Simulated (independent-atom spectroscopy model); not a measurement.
# Electron backscattering and penetration of Ti₅Sb₂Rh

Material: Ti₅Sb₂Rh, density 6.661 g/cm³ (from a cell in the Crystallography Open Database). Monte Carlo simulation with 6000 electron tracks, free-atom Dirac elastic cross sections and the Joy-Luo stopping power; no straggling, secondaries or channelling.

Beam tilt 0° from the normal.

```csv
beam (keV),backscatter coefficient,mean exit energy / beam energy,depth holding 99 % of tracks (nm),median deposition depth (nm),radius holding 90 % of exits (nm)
3,0.32,0.70,74,21,35
5,0.33,0.71,160,48,78
7,0.34,0.70,260,78,140
```

Run: 0.58 s of CPU time on 1 thread of Intel(R) Xeon(R) Processor @ 2.60GHz (shared host), peak memory 0.87 GiB.
